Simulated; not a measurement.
InAgTe2:
```
InAgTe2
1.0
   -3.26004     3.26004     6.41745
    3.26004    -3.26004     6.41745
    3.26004     3.26004    -6.41745
In Te Ag
2 4 2
Direct
  0.50000   0.50000   0.00000
  0.25000   0.75000   0.50000
  0.37500   0.37193   0.49693
  0.62807   0.12500   0.00307
  0.87500   0.87807   0.50307
  0.12193   0.62500   0.99693
  0.00000   0.00000   0.00000
  0.75000   0.25000   0.50000
```

Relaxed with r²SCAN. Special points in fractions of this cell's reciprocal vectors: Γ (0.000, 0.000, 0.000); X (0.000, 0.000, 0.500); P (0.250, 0.250, 0.250); N (0.000, 0.500, 0.000); M (0.500, 0.500, -0.500); S (0.315, 0.685, -0.315); S0 (-0.315, 0.315, 0.315); R (-0.129, 0.129, 0.500); G (0.500, 0.500, -0.129).

Problem. List the band energies nearest the valence-band maximum at these points for r²SCAN in a plane-wave PAW code.

Solution. In eV from the valence-band maximum; about four levels below and three above (degenerate sets whole), none deeper than 8.9 eV; points with the same levels are listed once.

```tsv
k	below	above
Γ	-1.91 -1.91 -0.09 -0.09 0.00	0.55 2.20 2.38
X	-0.91 -0.91 -0.52 -0.52	1.28 1.28 3.27 3.27
P	-0.88 -0.88 -0.75 -0.75	1.60 1.60 3.08 3.08
N	-1.63 -1.24 -1.21 -0.58	2.05 2.42 3.29
M	-1.30 -1.30 -0.96 -0.96	1.82 1.82 2.39 2.39
S	-1.69 -1.38 -0.80 -0.59	1.93 2.23 2.76
R	-0.95 -0.95 -0.72 -0.72	1.51 1.51 3.67 3.67
```

Space group I-42d (chalcopyrite). The r²SCAN relaxation kept the symmetry of its start. The run is not spin-polarised. Scalar-relativistic: spin–orbit coupling is off unless named, which matters more the heavier the elements.

Potentials: the later of the program's two PAW sets.
